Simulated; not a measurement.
MgS in space group P4_2/mmc (No. 131; Mg on 2c, S on 2e) at seven volumes, plane-wave PAW r²SCAN, shape and atoms relaxed at each. One row is withheld.

```json
[
 {"V (Å³/atom)": "20.990", "P (GPa)": "5.86", "gap on the k-mesh (eV)": "1.64"},
 {"V (Å³/atom)": "21.682", "P (GPa)": "3.62", "gap on the k-mesh (eV)": "1.65"},
 {"V (Å³/atom)": "22.374", "P (GPa)": "?", "gap on the k-mesh (eV)": "?"},
 {"V (Å³/atom)": "23.066", "P (GPa)": "0.00", "gap on the k-mesh (eV)": "1.68"},
 {"V (Å³/atom)": "23.758", "P (GPa)": "-1.45", "gap on the k-mesh (eV)": "1.58"},
 {"V (Å³/atom)": "24.450", "P (GPa)": "-2.71", "gap on the k-mesh (eV)": "1.48"},
 {"V (Å³/atom)": "25.142", "P (GPa)": "-3.80", "gap on the k-mesh (eV)": "1.39"}
]
```

**Question.** Fit the shown pressures and predict the withheld one.

**Answer.** P = (3/2)B₀(x^(7/2) − x^(5/2))[1 + (3/4)(B′ − 4)(x − 1)] with x = (V₀/V)^(2/3). Least squares on the six rows gives V₀ = 23.067 Å³/atom, B₀ = 52.0 GPa, B′ = 3.79. At V = 22.374, x = 1.0205 and P = 1.68 GPa. The run itself gave 1.68 GPa.

**Question.** Do the same for the gap.

**Answer.** A parabola in y = ln(V/V₀) gives E_g = 1.65 + (-1.5)y + (-18)y² eV; at y = -0.0305 that is 1.68 eV. The run gave 1.66 eV.

The cell is a constructed one: a structure type filled with these elements; neither database checked (COD, Materials Project) lists it. COD files the formula under space group No. 225, so this cell is another polymorph or a model. Its standing as an ambient phase is unchecked. Symmetry was held in the r²SCAN relaxation. At this level the phase is mechanically unstable.

Potentials: the later of the program's two PAW sets.
